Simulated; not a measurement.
A run. Input:

Input:
```yaml
crystal:
  lattice:
    - [4.0993936842, 0.0, 0.0]
    - [0.0, 4.0993936842, 0.0]
    - [0.0, 0.0, 6.8975269095]
  atoms:
    - { symbol: Na, position: [0.5, 0.0, 0.1630863118] }
    - { symbol: Na, position: [0.0, 0.5, 0.8369136882] }
    - { symbol: Cu, position: [0.0, 0.0, 0.5] }
    - { symbol: Cu, position: [0.5, 0.5, 0.5] }
    - { symbol: Se, position: [0.5, 0.0, 0.7216909902] }
    - { symbol: Se, position: [0.0, 0.5, 0.2783090098] }
kpoints:
  mp_grid: { grid: [10, 10, 6] }
basis: { xc_grid: 2 }
hamiltonian:
  xc: pbe
  pseudopotentials: { kind: paw }
scf:
  occupations: { method: gaussian, width: 0.05 }
checkpoint: { read: metal.run }
output: { bader: true, populations: true }
```

Output (shortened):

```
Pseudopotential: Na, paw, valence charge 9
Pseudopotential: Cu, paw, valence charge 19
Pseudopotential: Se, paw, valence charge 16
Functional definition: PBE
Crystal: 6 atoms, lattice volume = 115.913 Å³
Basis set: ecut = 420 eV, 2287 PW (Γ), exchange–correlation on 60×60×96 points (8 copies of the dense FFT grid, shifted against one another)
Bands: 53, of which v1, the nominal top of the filled ones, is band 44 counted from 1 (43 counted from 0)
Symmetry: 16 space group operations
Space group: P4/nmm (ITA 129), of the structure as read, at distance tolerance 4.9e-5 Å
k-points: 84 of 600
Stability of the state it starts from, as read at its close in the unpolarized treatment …
iter 1 solved again at ethr=7.61e-8 eV; its pass at ethr=3.10e-3 eV (dr2=6.69e-5 eV) is discarded
SCF iter   1: F=—  HF=-27164.904109 eV  |F-HF|=—  |Δ(HF+E_count)|=         —  Δρ=3.50e-7  dr2=1.14e-10  ethr=7.61e-8  ⟨swp⟩=3.0  Hψ=27207  notcnv=0
preconditioner: auto → Resta (q_TF=auto, 2.606 Å⁻¹)
SCF iter   2: F=-27164.904109 eV  HF=-27164.904109 eV  |F-HF|=1.67e-10  |Δ(HF+E_count)|=   1.42e-8  Δρ=4.85e-7  dr2=1.49e-10  ethr=1.00e-12  ⟨swp⟩=6.6  Hψ=18593  notcnv=0
SCF 1 converged in 2 iterations: F = -27164.904109 eV  dr2 = 1.49e-10
SCF converged after 2 iterations
Free energy (F): -27164.904109 eV
Harris-Foulkes:  -27164.904109 eV  (|F-HF|=1.67e-10)
Internal energy: -27164.903899 eV  (E = F + TS)
E sigma→0 (E₀):  -27164.904004 eV
Entropy (-TS):   -0.000210 eV (-0.035 meV/atom)
Fermi energy:    8.623639 eV
--- Per-component energies (eV) ---
  E_band       = -2107.504454
  E_kinetic    = 1081.549410
  E_local      = -20002.426157  (includes V_loc(G=0)·N_el)
  E_nonlocal   = -158.204031
  E_hartree    = 9040.390030
  E_xc         = -464.228904
  E_vxc        = -526.104103  (∫ρ·V_xc dr)
  E_paw        = -7695.193185  (= ΣΔE_a)
  E_vpaw       = -583.097593  (= ΣTr[D̂ρ^β])
  E_aug_tail   = -0.000718  (compensation charges beyond the density's cutoff)
  E_ewald      = -8966.790343
  E_smearing   = -0.000210  (= −TS)
  E_closure    =  0.000000  (closes the sum)
  Σ components = -27164.904109   (vs F -27164.904109, Δ=0.00e0)
  [band-id]    e_kinetic+e_local+e_nonlocal+2·e_hartree+e_vxc+e_vpaw+e_augmentation_tail = -2107.503133   (vs E_band -2107.504454, Δ=1.32e-3)
--- Band table (eV; the first three rows and the last of 84) ---
  k-point 0: bands = ["-103.1551", "-103.1537", "-60.5656", "-60.5656", "-60.5590", "-60.5570", "-60.5542", "-60.5542", "-43.6865", "-43.6848", "-39.0715", "-39.0714", "-39.0685", "-39.0685", "-39.0685", "-39.0685", "-39.0536", "-39.0535", "-39.0534", …
  k-point 1: bands = ["-103.1551", "-103.1537", "-60.5656", "-60.5656", "-60.5590", "-60.5570", "-60.5542", "-60.5542", "-43.6865", "-43.6848", "-39.0715", "-39.0714", "-39.0685", "-39.0685", "-39.0685", "-39.0685", "-39.0536", "-39.0535", "-39.0534", …
  k-point 2: bands = ["-103.1551", "-103.1537", "-60.5656", "-60.5656", "-60.5590", "-60.5570", "-60.5542", "-60.5542", "-43.6865", "-43.6848", "-39.0715", "-39.0714", "-39.0685", "-39.0685", "-39.0685", "-39.0685", "-39.0536", "-39.0535", "-39.0534", …
  k-point 83: bands = ["-103.1544", "-103.1544", "-60.5666", "-60.5666", "-60.5580", "-60.5580", "-60.5533", "-60.5533", "-43.6853", "-43.6853", "-39.0713", "-39.0713", "-39.0686", "-39.0686", "-39.0685", "-39.0685", "-39.0534", "-39.0534", "-39.0532", …
--- Löwdin populations: 6 sites ---
  site symbol       q [e]
     0     Na      8.3816
     1     Na      8.3816
     2     Cu     18.5096
     3     Cu     18.5096
     4     Se     16.9006
     5     Se     16.9006
  spilling = 0.004731 (of n_electrons = 88.000000)
--- Bader charges: 6 sites ---
  site symbol  charge [e]  shift [e]
     0     Na      0.8178     0.0000
     1     Na      0.8178     0.0000
     2     Cu      0.2474     0.0034
     3     Cu      0.2475     0.0034
     4     Se     -1.0653     0.0034
     5     Se     -1.0653     0.0034
  shift: an alarm, by how much a part of what the PAW files miss would move the charge. Where it is large, compare
  with a run on PAW files of another source; a small one proves nothing
  estimated error of the sums over rays = 3.4e-4 e
```

Cost: about 120 core-seconds (a rough figure) on shared cores.

The first step of the workflow began from a Materials Project structure, measured or hypothetical; the Crystallography Open Database files this formula in space group No. 129, but the cells were not matched. Whether it is the stable phase at ambient conditions was not checked. The PBE relaxation kept the symmetry of its start; of distortions, only those at the zone centre were tested. The run is not spin-polarised. Spin–orbit coupling is left out wherever it is not named.

Potentials: the later of the program's two PAW sets.

The program is a plane-wave DFT code.
